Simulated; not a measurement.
Values for one crystal, relaxed and computed with PBEsol (plane waves, PAW); other levels are named.

| Property | Value |
|---|---|
| Volume per atom | 20.20 Å³ |
| Electronic character | metallic (no gap) |
| Debye temperature from the elastic constants | 380 K |
| Highest zone-centre frequency | 319 cm⁻¹ |
| Poisson's ratio | 0.32 |
| Zone-centre stability | no imaginary mode at Γ |
| Mechanical stability | stable (all eigenvalues of C positive) |

Question: Which compound is it?
(A) Mg, hcp (Mg type)
(B) Mo, hcp (Mg type)
(C) Ta, hcp (Mg type)
(D) Li, hcp (Mg type)

Answer: D, Li, hcp (Mg type)

Space group P6_3/mmc (hcp (Mg type)). The workflow started from a Materials Project entry (that database holds measured and hypothetical structures alike); the Crystallography Open Database files this formula in space group No. 194, but the cells were not matched. It is not the phase usual at ambient conditions (space group No. 229). Symmetry was held in the PBEsol relaxation. As this level gives no gap, shear constants depend on the k-mesh and smearing (Fermi–Dirac, 0.1 eV here). As this level gives no gap, phonon frequencies hold no LO–TO term and depend on the k-mesh and smearing (Fermi–Dirac, 0.1 eV here).

Potentials: the earlier of the program's two PAW sets. The files were generated under PBE; for other functionals the program regenerates the frozen cores, and for LDA and PBEsol the local potential too.
